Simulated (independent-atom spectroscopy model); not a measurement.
Ion backscattering of BaLaMgRuO₆

Material: BaLaMgRuO₆, density 6.32 g/cm³ (from a DFT-relaxed cell). Calculated for a thin film: kinematic factor at the mean atomic weight, Rutherford cross section in the laboratory frame with L'Ecuyer screening, area = atoms × cross section. Energy loss, isotope splitting and nuclear resonances are left out, resolution is ideal, and atoms about as light as the ion give no peak.

Conditions: 1.5 MeV ⁴He ions, scattering angle 150°.

```csv
energy (keV),assignment,relative intensity,kinematic factor,cross section (b/sr)
577,O,10.7,0.3848,0.151
806,Mg,4.3,0.5376,0.363
1294,Ru,59.8,0.8625,5.06
1345,Ba,96.6,0.8969,8.17
1347,La,100.0,0.8980,8.46
```
